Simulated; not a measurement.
A plane-wave DFT run (scalar-relativistic PAW potentials unless the input names others): input and command.

```yaml
crystal:
  lattice:
    - [3.19589459, 0.0, 0.0]
    - [0.0, 3.19589459, 0.0]
    - [0.0, 0.0, 3.19589459]
  atoms:
    - { symbol: In, position: [0.0, 0.5, 0.5] }
    - { symbol: In, position: [0.5, 0.0, 0.5] }
    - { symbol: In, position: [0.5, 0.5, 0.0] }
    - { symbol: Cu, position: [0.0, 0.0, 0.0] }
basis:
  ecutwfc: 420
kpoints:
  mp_grid: { grid: [10, 10, 10] }
hamiltonian:
  xc: pbesol
scf:
  occupations: { method: gaussian, width: 0.1 }
  max_iter: 75
output:
  forces: true
  eigenvalues: true
  stress: true
```

```bash
dft run input.yaml --threads 1 --pin off --max-ram 1331MiB --backend cpu --events-out ev --progress --plain --runs-dir out
```

Abridged log:
```
Basis set: ecut = 420 eV, 619 PW (Γ), exchange–correlation on 48×48×48 points (8 copies of the dense FFT grid, shifted against one another)
Bands: 35, of which v1, the nominal top of the filled ones, is band 29 counted from 1 (28 counted from 0)
Symmetry: 48 space group operations
k-points: 56 of 1000
SCF iter   1: F=—  HF=-23123.756041 eV  |F-HF|=—  |Δ(HF+E_count)|=         —  Δρ=3.88e-2  dr2=2.69e-1  ethr=1.77e-3  ⟨swp⟩=17.3  Hψ=14210  notcnv=0  defer=11
SCF iter   2: F=—  HF=-23123.739504 eV  |F-HF|=—  |Δ(HF+E_count)|=   1.65e-2  Δρ=1.34e-2  dr2=2.64e-2  ethr=4.64e-4  ⟨swp⟩=3.7  Hψ=4574  notcnv=0  defer=74
SCF iter   3: F=—  HF=-23123.725595 eV  |F-HF|=—  |Δ(HF+E_count)|=   1.39e-2  Δρ=1.75e-2  dr2=6.82e-2  ethr=4.55e-5  ⟨swp⟩=4.2  Hψ=4579  notcnv=0  defer=74
SCF iter   4: F=—  HF=-23123.707452 eV  |F-HF|=—  |Δ(HF+E_count)|=   1.81e-2  Δρ=2.21e-3  dr2=2.32e-3  ethr=4.55e-5  ⟨swp⟩=3.2  Hψ=3321  notcnv=0  defer=74
SCF iter   5: F=—  HF=-23123.708520 eV  |F-HF|=—  |Δ(HF+E_count)|=   1.07e-3  Δρ=1.54e-3  dr2=2.99e-4  ethr=4.00e-6  ⟨swp⟩=4.5  Hψ=4269  notcnv=0  defer=74
SCF iter   6: F=—  HF=-23123.708694 eV  |F-HF|=—  |Δ(HF+E_count)|=   1.73e-4  Δρ=2.97e-4  dr2=1.98e-5  ethr=5.16e-7  ⟨swp⟩=3.9  Hψ=4399  notcnv=0  defer=74
SCF iter   7: F=—  HF=-23123.708691 eV  |F-HF|=—  |Δ(HF+E_count)|=   3.20e-6  Δρ=9.17e-5  dr2=1.80e-6  ethr=3.41e-8  ⟨swp⟩=4.7  Hψ=4562  notcnv=0  defer=74
SCF iter   8: F=—  HF=-23123.708691 eV  |F-HF|=—  |Δ(HF+E_count)|=   8.42e-7  Δρ=2.58e-5  dr2=1.26e-7  ethr=3.10e-9  ⟨swp⟩=4.5  Hψ=4831  notcnv=0  defer=74
SCF iter   9: F=-23123.708691 eV  HF=-23123.708691 eV  |F-HF|=2.19e-9  |Δ(HF+E_count)|=   5.44e-8  Δρ=3.78e-6  dr2=3.17e-9  ethr=1.72e-10  ⟨swp⟩=32.4  Hψ=21298  notcnv=0
SCF 1 converged in 9 iterations: F = -23123.708691 eV  dr2 = 3.17e-9
SCF converged after 9 iterations
Free energy (F): -23123.708691 eV
Harris-Foulkes:  -23123.708691 eV  (|F-HF|=2.19e-9)
Internal energy: -23123.704974 eV  (E = F + TS)
E sigma→0 (E₀):  -23123.706833 eV
Entropy (-TS):   -0.003718 eV (-0.929 meV/atom)
Fermi energy:    39.518232 eV
--- Forces (eV/Å), atoms counted from 1 ---
  atom   1  In     0.00000000     0.00000000     0.00000000
  atom   2  In     0.00000000     0.00000000     0.00000000
  atom   3  In     0.00000000     0.00000000     0.00000000
  atom   4  Cu     0.00000000     0.00000000     0.00000000
--- Stress (GPa, compression-positive) ---
      646.196001       0.000000       0.000000
        0.000000     646.196001       0.000000
        0.000000       0.000000     646.196001
  P = ⅓ Tr σ = 646.1960 GPa (6461.960 kbar)
```

Problem. The run was meant for a cell not far from equilibrium. What is wrong with this input?

Solution. The fault is a lattice far too small (lattice vectors times 0.700). Setting it back cures it. The run converged all the same, with an energy at zero smearing 10.1 eV/atom above the reference's, pressure 646.20 GPa, largest force 0.000 eV/Å, no gap on the mesh, so convergence alone doesn't show that an input is right. A reference run of the cell with lattice vectors 4.5656 0.0000 0.0000; 0.0000 4.5656 0.0000; 0.0000 0.0000 4.5656 Å and the atoms in their places converged with pressure -5.05 GPa, largest force 0.000 eV/Å, no gap on the mesh.

Run times: of two timed runs behind this (inputs of 4 atoms), the shorter needed 12 s of wall time and the longer 21 s, on one thread (processor not recorded). For example: PBEsol single point, 21 s. The program was a development build.
